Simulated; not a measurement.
Al3V (I4/mmm), relaxed with LDA (plane waves, PAW): a = 3.7020 Å, b = 3.7020 Å, c = 8.1778 Å, α = 90.00°, β = 90.00°, γ = 90.00°.

```
Quantity                              Result
------------------------------------  ------
ΔH_f (eV/atom)                         -0.29
B₀ by P(V) fit (GPa)                     133
highest Γ mode, no LO–TO term (cm⁻¹)     398
```

### Question
The same phase is relaxed and computed with PBEsol in the same code. What are the cell and these values now?

### Answer
a = 3.738 Å, b = 3.738 Å, c = 8.246 Å, α = 90.00°, β = 90.00°, γ = 90.00°.

ΔH_f (eV/atom): -0.28
B₀ by P(V) fit (GPa): 127
highest Γ mode, no LO–TO term (cm⁻¹): 391

Standing as an ambient phase not checked: Al3V, I4/mmm (Al on 2b, Al on 4d, V on 2a). All cells were relaxed under the symmetry of their starts (and spin orders); stability against distortions was not tested throughout. Rows with no word on spin ran without spin polarisation.

Potentials: the later of the program's two PAW sets.

The program is a plane-wave DFT code.

Formation energies count from the lowest solids of the elements computed at the same level, not from gases.
